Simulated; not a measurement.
# Defects and dopants in LaB2Pt2C

Calculated with a plane-wave PAW code (scalar-relativistic, PAW set soft_2), not measured. The host crystal, relaxed (Kohn–Sham gap 0.00 eV):

```
B C La Pt
1.0
    -1.94875    1.94875    5.38820
     1.94875   -1.94875    5.38820
     1.94875    1.94875   -5.38820
B C La Pt
2 1 1 2
Cartesian
  0.0000 0.0000 3.9003
  0.0000 0.0000 6.8761
  0.0000 0.0000 5.3882
  0.0000 0.0000 0.0000
  0.0000 1.9487 2.6941
  1.9487 0.0000 2.6941
```

Atoms are relaxed in small periodic supercells at the host's cell. Formation energies are those of the neutral defect, with atoms from and to the elements' standard states and no corrections; they are left out where an element with a U changes, an open 4f shell is known to end too high at times, atoms moved far or the cell holds a carrier in a band. Distances are those to the atoms of the nearest element, out to 1.25 times the shortest (mean and range); atoms of other elements can lie among them. They are left out where the atom moved off its site or the cell is too small to hold the shell. Moments under 0.05 μB aren't shown.

| defect | method | host atoms | formation energy (eV) | moment on the added atom (μB) | nearest element, host → defect (Å) | notes |
| --- | --- | --- | --- | --- | --- | --- |
| Pt interstitial | PBE | 30 | – | – | – | c d e |
| Gd on a La site | PBE | 30 | 0.12 | 6.85 | 4 C: 2.76 → 2.70 | a b f |
| La vacancy | PBE | 30 | 4.09 | – | 4 C: 2.76 → 2.85 | b |

Notes: a, Gd without a U keeps its half-filled shell, but its 4f levels lie too near the Fermi level; b, atoms kept the symmetry of the start, so a distorted state could lie lower; c, most atoms moved far, the host may distort by itself; d, one start alone; e, one start site alone, and another structure may lie lower; f, open f or d shells may hold a state above the lowest.

Caveats: small cells.

Wall times, where recorded: PBE single point (3 runs, 30 atoms), 3.8 to 11 s each; PBE cell relaxation (3 runs, 6 atoms), 6.8 to 30 s each; PBE relaxation (3 runs, 29 to 31 atoms), 41 s to 6.9 min each. They ran on 8 threads of various AMD EPYC, Arm Neoverse and Intel Xeon processors. Launch command: `dft run input.yaml --threads 8 --pin off --max-ram 14336MiB --backend cpu --events-out ev --progress --plain --runs-dir out`. The times give a sense of scale, and aren't a controlled comparison. The machines were shared, and the program was a development build.
